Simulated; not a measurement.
NiI2:
```
CELL_PARAMETERS angstrom
      1.96977     1.13725    13.29089
     -1.96977     1.13725    13.29089
      0.00000    -2.27449    13.29089
ATOMIC_POSITIONS crystal
  Ni 0.00000 0.00000 0.00000
  I  0.87173 0.87173 0.87173
  I  0.62827 0.62827 0.62827
  Ni 0.50000 0.50000 0.50000
  I  0.37173 0.37173 0.37173
  I  0.12827 0.12827 0.12827
```
The run is spin-polarised; directions of the spins, atom by atom: ↑ ↓ ↑ ↓ ↑ ↓.

Relaxed with r²SCAN+D4. Special points in fractions of this cell's reciprocal vectors: Γ (0.000, 0.000, 0.000); T (0.500, 0.500, 0.500); H2 (0.828, 0.172, 0.500); H0 (0.500, -0.172, 0.172); L (0.500, 0.000, 0.000); S0 (0.336, -0.336, 0.000); S2 (0.664, 0.000, 0.336); F (0.500, 0.000, 0.500).

### Question
List the band energies nearest the valence-band maximum at these points for the unnamed program at the r²SCAN+D4 level (PAW).

### Answer
In eV from the valence-band maximum; about four levels below and three above (degenerate sets whole), none deeper than 8.9 eV; points with the same levels are listed once.

```
k                       below           above
----  -----------------------  --------------
Γ ↑   -0.39 -0.39 -0.01 -0.01  1.78 1.78 4.56
T ↑     -0.41 -0.41 0.00 0.00  1.78 1.78 5.04
H2 ↑  -1.39 -1.38 -0.89 -0.89  1.32 1.34 4.39
L ↑   -1.40 -1.38 -0.57 -0.28  1.57 1.63 3.34
S0 ↑  -1.38 -1.38 -0.90 -0.88  1.33 1.34 4.39
F ↑   -1.43 -1.40 -0.52 -0.28  1.62 1.64 3.06
```

Space group R-3m. The first step of the workflow began from a Materials Project structure, measured or hypothetical; the Crystallography Open Database files this formula in space group No. 166, but the cells were not matched. Whether it is the stable phase at ambient conditions was not checked. The cell was relaxed with r²SCAN+D4 under the symmetry of its start, as lowered by the spin order; whether a distortion lowers the energy is not shown. Spin order of the final state: antiferromagnetic, chosen from 4 collinear starts compared on coarse meshes (ties went to the first, and starts can fall back to one state), not a proven ground state. Other orbital occupations within this spin state were not tried. No Hubbard U is applied. Point labels and valley counts follow the cell and symmetry of the run, lower than the named group. Spin–orbit coupling is left out wherever it is not named.

Potentials: the earlier of the program's two PAW sets. The files were generated under PBE; for other functionals the program regenerates the frozen cores, and for LDA and PBEsol the local potential too.
